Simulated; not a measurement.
In PBE in a plane-wave PAW code, LiSn in the monoclinic phase (P2/m; Li on 2n, Sn on 2m, Li on 1e, Sn on 1a) relaxes to a = 5.163 Å, b = 3.228 Å, c = 7.806 Å, β = 105.7°. Li on 2n has 12 nearest neighbours from 2.98 Å (anticuboctahedral); Sn on 2m has 12 nearest neighbours from 2.98 Å (anticuboctahedral); Li on 1e has 12 nearest neighbours from 3.04 Å (cuboctahedral); Sn on 1a has 12 nearest neighbours from 3.02 Å (cuboctahedral). Its formation energy from the elements is -0.33 eV/atom, with no fitted shifts.

Electronic character: metallic (no gap).

An equation-of-state fit gives a bulk modulus of 33.9 GPa.

The workflow started from an entry of the Crystallography Open Database (COD). Its standing as an ambient phase is unchecked. The PBE relaxation kept the symmetry of its start; its stability against distortions is not shown here. Axis ratios of metals converge slowly with the k-mesh, so a and c are less sure than the volume. The references are the lowest solids computed at this level, not always the standard phases. Scalar-relativistic: spin–orbit coupling is off unless named, which matters more the heavier the elements.

Potentials: the later of the program's two PAW sets.
